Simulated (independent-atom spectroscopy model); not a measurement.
X-ray reflectivity of VO₂ / GaAs

Calculated: specular X-ray reflectivity by Parratt recursion with Névot-Croce roughness and Henke factors; no beam divergence or background; θ is the grazing angle of incidence, not 2θ. Photon energy 10000 eV; layers from the top.

```tsv
layer	density (g/cm³)	thickness (nm)	roughness of its top (nm)
VO₂	4.47	24	0.53
GaAs	5.32	substrate	0.62
```

```
θ (°)  log₁₀ R
 0.08    -0.01
 0.11    -0.02
 0.14    -0.02
 0.17    -0.03
  0.2    -0.05
 0.23    -0.11
 0.26    -0.70
 0.29    -1.10
 0.32    -1.44
 0.35    -1.62
 0.38    -1.80
 0.41    -2.02
 0.44    -2.19
 0.47    -2.30
  0.5    -2.42
 0.53    -2.58
 0.56    -2.72
 0.59    -2.81
 0.62    -2.89
 0.65    -3.00
 0.68    -3.14
 0.71    -3.23
 0.74    -3.29
 0.77    -3.37
  0.8    -3.48
 0.83    -3.59
 0.86    -3.66
 0.89    -3.71
 0.92    -3.79
 0.95    -3.90
 0.98    -4.00
 1.01    -4.05
 1.04    -4.10
 1.07    -4.18
  1.1    -4.29
 1.13    -4.37
 1.16    -4.42
 1.19    -4.47
 1.22    -4.55
 1.25    -4.65
 1.28    -4.72
 1.31    -4.77
 1.34    -4.82
 1.37    -4.91
  1.4    -5.00
 1.43    -5.07
 1.46    -5.12
 1.49    -5.18
 1.52    -5.26
 1.55    -5.35
 1.58    -5.42
 1.61    -5.46
 1.64    -5.53
 1.67    -5.61
  1.7    -5.70
 1.73    -5.76
 1.76    -5.81
 1.79    -5.88
 1.82    -5.97
 1.85    -6.05
```

The reflectivity stays below one half from 0.26° on. Away from its ends the grid shows no minima deeper than 0.02 in log₁₀ R, and log₁₀ R is -6.1 at 1.85°.
